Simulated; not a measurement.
## Sensitivity of the gradients in SnS with potassium replacing Sn to the input

Cell: a supercell of SnS (space group Pnma) built from a computed structure from the Materials Project (it need not be an observed phase), with all atoms left at the host's positions.

```xyz
32
Lattice="11.3920 0.0000 0.0000 0.0000 7.9137 0.0000 0.0000 0.0000 9.0656" Properties=species:S:1:pos:R:3 pbc="T T T"
K     7.0817    0.9892    1.6751
Sn    7.0817    0.9892    6.2079
Sn    7.0817    4.9461    1.6751
Sn    7.0817    4.9461    6.2079
Sn    4.3104    2.9676    2.8578
Sn    4.3104    2.9676    7.3906
Sn    4.3104    6.9245    2.8578
Sn    4.3104    6.9245    7.3906
Sn   10.0064    2.9676    3.9415
Sn   10.0064    2.9676    8.4743
Sn   10.0064    6.9245    3.9415
Sn   10.0064    6.9245    8.4743
Sn    1.3856    0.9892    0.5914
Sn    1.3856    0.9892    5.1242
Sn    1.3856    4.9461    0.5914
Sn    1.3856    4.9461    5.1242
S     3.9587    0.9892    0.0480
S     3.9587    0.9892    4.5808
S     3.9587    4.9461    0.0480
S     3.9587    4.9461    4.5808
S     7.4333    2.9676    4.4848
S     7.4333    2.9676    9.0176
S     7.4333    6.9245    4.4848
S     7.4333    6.9245    9.0176
S     1.7373    2.9676    2.3144
S     1.7373    2.9676    6.8472
S     1.7373    6.9245    2.3144
S     1.7373    6.9245    6.8472
S     9.6547    0.9892    2.2184
S     9.6547    0.9892    6.7512
S     9.6547    4.9461    2.2184
S     9.6547    4.9461    6.7512
```

Sites (sets of like atoms) are named by element and the number of their first atom in this list.

Reference run. All values are calculated (DFT, PBE, plane waves and PAW, scalar-relativistic, 420 eV cutoff, Γ-centred 2×3×2 k-points, Fermi–Dirac smearing 0.01 eV, cell charge -1), not measured.

Q: The input is changed as follows: `hamiltonian.pseudopotentials`: {kind: paw} → {kind: paw, source: dft}; `scf.algorithm`: not typed → density_mixing. What happens to V_zz (10²¹ V/m²) and η?

A: 

```json
{"site": "K", "atom": "1", "V_zz reference": "1.74", "η reference": "0.06", "V_zz changed": "1.71", "η changed": "0.05"}
{"site": "Sn2", "atom": "2", "V_zz reference": "-12.70", "η reference": "0.37", "V_zz changed": "-12.89", "η changed": "0.38"}
{"site": "Sn3", "atom": "3", "V_zz reference": "-13.70", "η reference": "0.56", "V_zz changed": "-13.92", "η changed": "0.57"}
{"site": "Sn4", "atom": "4", "V_zz reference": "-12.48", "η reference": "0.32", "V_zz changed": "-12.67", "η changed": "0.33"}
{"site": "Sn9", "atom": "9", "V_zz reference": "-13.08", "η reference": "0.55", "V_zz changed": "-13.28", "η changed": "0.56"}
{"site": "Sn10", "atom": "10", "V_zz reference": "-14.69", "η reference": "0.13", "V_zz changed": "-14.97", "η changed": "0.14"}
{"site": "Sn13", "atom": "13", "V_zz reference": "-12.29", "η reference": "0.26", "V_zz changed": "-12.46", "η changed": "0.27"}
{"site": "Sn14", "atom": "14", "V_zz reference": "-12.08", "η reference": "0.36", "V_zz changed": "-12.23", "η changed": "0.37"}
{"site": "Sn16", "atom": "16", "V_zz reference": "-12.04", "η reference": "0.36", "V_zz changed": "-12.19", "η changed": "0.37"}
{"site": "S22", "atom": "22", "V_zz reference": "-10.73", "η reference": "0.50", "V_zz changed": "-10.74", "η changed": "0.50"}
{"site": "S29", "atom": "29", "V_zz reference": "-11.57", "η reference": "0.27", "V_zz changed": "-11.58", "η changed": "0.27"}
{"site": "S30", "atom": "30", "V_zz reference": "-4.36", "η reference": "0.22", "V_zz changed": "-4.36", "η changed": "0.22"}
```

The largest change of V_zz is on Sn10, from -14.69 to -14.97. In per cent, |V_zz| changes by -1 on K, +1 to +2 on Sn, 0 on S (all sites that start above 0.5). The table leaves out 12 of the 24 sites, with |V_zz| up to 13.53; their tensors move by 0.20 at most along any direction. The statements above cover all sites. The cutoff that the program takes moves with it, from 420 to 640 eV. The changed run reads another set of PAW files, with 435 valence electrons a neutral cell instead of 315. SCF iterations: 9 and 11.

On the reference run: The defect repeats with the cell of 32 atoms, so it feels its images: sites between two images don't show the values beside a lone defect, and zeros or small values of η there can come from the images' arrangement. S and Sn carry a gradient in the pure host already, so the values there aren't the defect's effect alone. A uniform background compensates the cell's charge. Without spin–orbit coupling (the program notes it for Sn) the gradients can shift by some per cent, and by up to a factor of two, as the program warns. The neighbours have not yet relaxed around the defect (largest force 2.4 eV/Å), so a real crystal will differ.

Of two timed runs behind this (inputs of 32 atoms), the shorter took 41 s of wall time and the longer 1.7 min, on 4 threads of Intel Xeon Platinum 8559C (Emerald Rapids). Launch command: `dft run input.yaml --threads 4 --pin off --max-ram 8192MiB --backend cpu --events-out ev --progress --plain --runs-dir out`. The machines were shared with other jobs. The program was a development build.
